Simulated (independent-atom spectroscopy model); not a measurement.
Simulated: specular X-ray reflectivity by Parratt recursion with Névot-Croce roughness and Henke factors; no beam divergence or background; θ is the grazing angle of incidence, not 2θ. Photon energy 8047.8 eV (λ = 1.5406 Å).

Question: A film of GaN lies on Si (density 2.33 g/cm³, roughness 0.75 nm). What thickness, density and surface roughness give this curve?

```
θ (°)  log₁₀ R
  0.1    -0.01
 0.15    -0.01
  0.2    -0.02
 0.25    -0.11
  0.3    -0.28
 0.35    -0.56
  0.4    -0.99
 0.45    -1.61
  0.5    -2.49
 0.55    -2.63
  0.6    -2.34
 0.65    -2.30
  0.7    -2.41
 0.75    -2.67
  0.8    -3.07
 0.85    -3.70
  0.9    -4.19
 0.95    -3.81
    1    -3.60
 1.05    -3.58
  1.1    -3.70
 1.15    -3.94
  1.2    -4.35
 1.25    -5.04
  1.3    -5.60
 1.35    -5.04
  1.4    -4.79
 1.45    -4.76
  1.5    -4.86
 1.55    -5.10
  1.6    -5.50
 1.65    -6.21
  1.7    -7.43
 1.75    -6.37
  1.8    -6.04
 1.85    -5.98
  1.9    -6.07
 1.95    -6.29
    2    -6.67
 2.05    -7.31
```

Answer: The curve was made with thickness 10.6 nm, density 5.29 g/cm³ and roughness 0.86 nm. In a fit the fringe spacing fixes the thickness, the fringe contrast, and the critical angle where the film's is the higher one, the density, and the decay at high angle the roughness. Three successive clear minima on this grid, from 0.9° to 1.7°, give λ/(2Δsin θ) ≈ 11 nm without a refraction correction.
